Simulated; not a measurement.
Input:

Input:
```yaml
crystal:
  lattice:
    - [3.0803179968, 0.0, 0.0]
    - [-1.5401589984, 2.667633637, 0.0]
    - [0.0, 0.0, 23.1743882738]
  atoms:
    - { symbol: Ti, position: [0.0, 0.0, 0.8445817248] }
    - { symbol: Ti, position: [0.0, 0.0, 0.1554182752] }
    - { symbol: Ti, position: [0.0, 0.0, 0.3445817248] }
    - { symbol: Ti, position: [0.0, 0.0, 0.6554182752] }
    - { symbol: Ti, position: [0.6666666667, 0.3333333333, 0.9482887839] }
    - { symbol: Ti, position: [0.3333333333, 0.6666666667, 0.0517112161] }
    - { symbol: Ti, position: [0.3333333333, 0.6666666667, 0.4482887839] }
    - { symbol: Ti, position: [0.6666666667, 0.3333333333, 0.5517112161] }
    - { symbol: Ga, position: [0.6666666667, 0.3333333333, 0.75] }
    - { symbol: Ga, position: [0.3333333333, 0.6666666667, 0.25] }
    - { symbol: C, position: [0.0, 0.0, 0.0] }
    - { symbol: C, position: [0.0, 0.0, 0.5] }
    - { symbol: C, position: [0.3333333333, 0.6666666667, 0.8901574178] }
    - { symbol: C, position: [0.6666666667, 0.3333333333, 0.1098425822] }
    - { symbol: C, position: [0.6666666667, 0.3333333333, 0.3901574178] }
    - { symbol: C, position: [0.3333333333, 0.6666666667, 0.6098425822] }
kpoints:
  mp_grid: { grid: [15, 15, 2] }
hamiltonian:
  xc: r2scan
  pseudopotentials: { kind: paw }
scf:
  occupations: { method: gaussian, width: 0.05 }
relax:
  f_tol: 0.01
  max_steps: 60
  cell: { stress_tol: 0.03 }
output: { eigenvalues: true }
```

Output (shortened):

```
Pseudopotential: Ti, paw, valence charge 12
Pseudopotential: Ga, paw, valence charge 13
Pseudopotential: C, paw, valence charge 4
Functional definition: r2SCAN
Crystal: 16 atoms, lattice volume = 190.428 Å³
Basis set: ecut = 500 eV, 4897 PW (Γ), exchange–correlation on 96×96×720 points (64 copies of the dense FFT grid, shifted against one another)
Bands: 89, of which v1, the nominal top of the filled ones, is band 73 counted from 1 (72 counted from 0)
Symmetry: 24 space group operations
Space group: P63/mmc (ITA 194), of the structure as read, at distance tolerance 5.8e-5 Å
k-points: 54 of 450
SCF 1 converged in 10 iterations: F = -29140.715295 eV  dr2 = 2.64e-8
relax step   1: F+E_penalty+E_count = -29140.71529532 eV  Δ(F+E_penalty+E_count) = +0.000e0 eV  max|allowed force component| = 2.334e-2 eV/Å  Δτ_max = 0.0000 Å  P = -0.025 GPa  Ω = 190.428 Å³  (10 SCF iters, dr2 threshold 1.00e-7 eV, accepted)
Crystal: 16 atoms, lattice volume = 190.292 Å³
SCF 2 converged in 8 iterations: F = -29140.715401 eV  dr2 = 9.24e-9
relax step   2: F+E_penalty+E_count = -29140.71540082 eV  Δ(F+E_penalty+E_count) = -1.055e-4 eV  max|allowed force component| = 8.804e-3 eV/Å  Δτ_max = 0.0029 Å  P = +0.045 GPa  Ω = 190.292 Å³  energy of the carried Pulay correction = +7.180e-5 eV  (8 SCF …
Crystal: 16 atoms, lattice volume = 190.361 Å³
SCF 3 converged in 8 iterations: F = -29140.715413 eV  dr2 = 1.54e-9
relax step   3: F+E_penalty+E_count = -29140.71541342 eV  Δ(F+E_penalty+E_count) = -1.260e-5 eV  max|allowed force component| = 3.144e-3 eV/Å  Δτ_max = 0.0014 Å  P = +0.006 GPa  Ω = 190.361 Å³  energy of the carried Pulay correction = +3.518e-5 eV  (8 SCF …
Crystal: 16 atoms, lattice volume = 190.361 Å³
SCF 4 converged in 7 iterations: F = -29140.715372 eV  dr2 = 1.58e-11
relax step   4: F+E_penalty+E_count = -29140.71537207 eV  Δ(F+E_penalty+E_count) = +4.136e-5 eV  max|allowed force component| = 3.134e-3 eV/Å  Δτ_max = 0.0000 Å  P = +0.006 GPa  Ω = 190.361 Å³  stress off target by 2.19e-2 GPa  SCF on the basis re-selected at …
SCF converged after 7 iterations
Stability not checked: this state was not tested for a lower state beside it, because too few of the mixer's solves of this state at the end of the SCF gave a …
Free energy (F): -29140.715372 eV
Harris-Foulkes:  -29140.715372 eV  (|F-HF|=2.18e-11)
Internal energy: -29140.710485 eV  (E = F + TS)
E sigma→0 (E₀):  -29140.712929 eV
Entropy (-TS):   -0.004887 eV (-0.305 meV/atom)
Fermi energy:    13.833395 eV
--- Per-component energies (eV) ---
  E_band       = -1155.726982
  E_kinetic    = 2957.603497
  E_local      = -9920.335010  (includes V_loc(G=0)·N_el)
  E_nonlocal   = 1047.745525
  E_hartree    = 4279.818533
  E_xc         = -1167.858526
  E_vxc        = -1594.661184  (∫ρ·V_xc dr)
  E_paw        = -13051.329556  (= ΣΔE_a)
  E_vpaw       = -2305.861277  (= ΣTr[D̂ρ^β])
  E_aug_tail   = 0.000640  (compensation charges beyond the density's cutoff)
  E_vtau       = 100.143877  (kinetic-family band-sum trace: ∫τ·v_τ [+ j·A + Jᵃ·Aᵃ] dr)
  E_ewald      = -13282.873148
  E_core_change = -3.482439  (= ΣΔE_core)
  E_smearing   = -0.004887  (= −TS)
  E_closure    =  0.000000  (closes the sum)
  Σ components = -29140.715372   (vs F -29140.715372, Δ=0.00e0)
--- Forces (eV/Å), atoms counted from 1 ---
  atom   1  Ti     0.00000000     0.00000000    -0.00266862
  atom   2  Ti     0.00000000     0.00000000     0.00266862
  atom   3  Ti     0.00000000     0.00000000    -0.00266862
  atom   4  Ti     0.00000000     0.00000000     0.00266862
  atom   5  Ti     0.00000000     0.00000000    -0.00132852
  atom   6  Ti     0.00000000     0.00000000     0.00132852
  atom   7  Ti     0.00000000     0.00000000    -0.00132852
  atom   8  Ti     0.00000000     0.00000000     0.00132852
  atom   9  Ga     0.00000000     0.00000000     0.00000000
  atom  10  Ga     0.00000000     0.00000000     0.00000000
  atom  11  C      0.00000000     0.00000000     0.00000000
  atom  12  C      0.00000000     0.00000000     0.00000000
  atom  13  C      0.00000000     0.00000000     0.00313407
  atom  14  C      0.00000000     0.00000000    -0.00313407
  atom  15  C      0.00000000     0.00000000     0.00313407
  atom  16  C      0.00000000     0.00000000    -0.00313407
  max |Σ_I F_I| component: 1.02e-16 eV/Å
--- Stress (GPa, compression-positive) ---
       -0.002668       0.000000       0.000000
        0.000000      -0.002668       0.000000
        0.000000       0.000000       0.021866
  P = ⅓ Tr σ = 0.0055 GPa (0.055 kbar)
--- Band table (eV; the first three rows and the last of 54) ---
  k-point 0: bands = ["-45.3459", "-45.3458", "-45.3104", "-45.3103", "-45.2756", "-45.2755", "-45.2606", "-45.2605", "-20.8213", "-20.8202", "-20.6714", "-20.6683", "-20.4844", "-20.4811", "-20.3658", "-20.3658", "-20.3658", "-20.3658", "-20.3386", …
  k-point 1: bands = ["-45.3459", "-45.3459", "-45.3104", "-45.3104", "-45.2755", "-45.2755", "-45.2606", "-45.2606", "-20.8208", "-20.8208", "-20.6698", "-20.6698", "-20.4828", "-20.4828", "-20.3658", "-20.3658", "-20.3658", "-20.3658", "-20.3385", …
  k-point 2: bands = ["-45.3431", "-45.3431", "-45.3081", "-45.3081", "-45.2739", "-45.2738", "-45.2593", "-45.2593", "-20.8145", "-20.8134", "-20.6694", "-20.6664", "-20.4889", "-20.4858", "-20.3810", "-20.3810", "-20.3721", "-20.3721", "-20.3516", …
  k-point 53: bands = ["-45.2583", "-45.2583", "-45.2583", "-45.2583", "-45.2335", "-45.2335", "-45.2334", "-45.2334", "-20.6991", "-20.6991", "-20.6857", "-20.6857", "-20.6857", "-20.6857", "-20.6115", "-20.6115", "-20.6024", "-20.6024", "-20.6022", …
--- Relaxed structure (3 steps of the walk, 3 accepted, 1 SCFs on fresh bases) ---
  F+E_penalty+E_count = -29140.71537207 eV   max|allowed force component| = 3.134e-3 eV/Å   (the final SCF, on the basis selected at the relaxed cell)
  cell:  # Å, volume = 190.3611 Å³
    - [3.0803252537443484, 0.0, 0.0]
    - [-1.5401626268721742, 2.6676399216613524, 0.0]
    - [0.0, -1.5082223645568323e-19, 23.166182761629344]
  atoms:
    - { symbol: Ti, position: [0.0, 0.0, 0.8445167685735706] }
    - { symbol: Ti, position: [0.0, 0.0, 0.15548323142642956] }
    - { symbol: Ti, position: [0.0, 0.0, 0.3445167685735704] }
    - { symbol: Ti, position: [0.0, 0.0, 0.6554832314264295] }
    - { symbol: Ti, position: [0.6666666666666667, 0.3333333333333333, 0.9482336896198643] }
    - { symbol: Ti, position: [0.3333333333333333, 0.6666666666666666, 0.051766310380135676] }
    - { symbol: Ti, position: [0.3333333333333333, 0.6666666666666666, 0.44823368961986426] }
    - { symbol: Ti, position: [0.6666666666666667, 0.3333333333333333, 0.5517663103801356] }
    - { symbol: Ga, position: [0.6666666666666667, 0.3333333333333333, 0.75] }
    - { symbol: Ga, position: [0.3333333333333333, 0.6666666666666666, 0.25] }
    - { symbol: C, position: [0.0, 0.0, 0.0] }
    - { symbol: C, position: [0.0, 0.0, 0.5] }
    - { symbol: C, position: [0.3333333333333333, 0.6666666666666666, 0.8901042992181628] }
    - { symbol: C, position: [0.6666666666666667, 0.3333333333333333, 0.10989570078183719] }
    - { symbol: C, position: [0.6666666666666667, 0.3333333333333333, 0.3901042992181628] }
    - { symbol: C, position: [0.3333333333333333, 0.6666666666666666, 0.6098957007818372] }
```

Cost: around 10 core-minutes (rough) on shared cores.

Space group P6_3/mmc. The first step of the workflow began from a Materials Project structure, measured or hypothetical; the Crystallography Open Database copy checked does not list it. Whether it is the stable phase at ambient conditions was not checked. Symmetry was held in the r²SCAN relaxation; whether a distortion lowers the energy is not shown. No spin polarisation was allowed. Scalar-relativistic: spin–orbit coupling is off unless named, which matters more the heavier the elements.

Potentials: the later of the program's two PAW sets.

The program is a plane-wave DFT code.
